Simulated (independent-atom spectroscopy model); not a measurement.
**Photoelectron survey of HfPt**

Material: HfPt, density 18.409 g/cm³ (from a cell in the Crystallography Open Database). Simulated survey. Each area is atoms × Dirac-Hartree-Slater cross section × dipole angular factor (unpolarised light) × TPP-2M mean free path, with flat transmission and tabulated elemental binding energies, so there are no chemical shifts. The TPP-2M gap parameter is set to 0, which shortens the paths if the solid is an insulator. Listed are full shells bound by more than 14 eV, with kinetic energy above 150 eV and area above 1 % of the strongest (a doublet is listed only if both partners pass the cuts on binding and kinetic energy, and then whole if its stronger partner passes 1 %); Auger lines and the 2s levels of N, O and F are left out, and shallow levels are bands in real solids.

Conditions: photon energy 1486.7 eV, 90° between source and analyser.

```
binding energy (eV)  assignment  relative intensity
               14.2    Hf 4f7/2                41.9
               15.9    Hf 4f5/2                33.1
               29.9    Hf 5p3/2                 7.8
               38.0    Hf 5p1/2                 3.6
               51.7    Pt 5p3/2                11.3
               64.2       Hf 5s                 4.0
               65.3    Pt 5p1/2                 4.8
               71.2    Pt 4f7/2                83.7
               74.5    Pt 4f5/2                65.8
              101.7       Pt 5s                 5.1
              211.5    Hf 4d5/2                84.0
              220.0    Hf 4d3/2                57.3
              314.6    Pt 4d5/2               100.0
              331.6    Pt 4d3/2                66.7
              380.7    Hf 4p3/2                44.2
              438.2    Hf 4p1/2                17.9
              519.4    Pt 4p3/2                46.2
              538.0       Hf 4s                15.4
              609.1    Pt 4p1/2                16.1
              725.4       Pt 4s                14.1
```
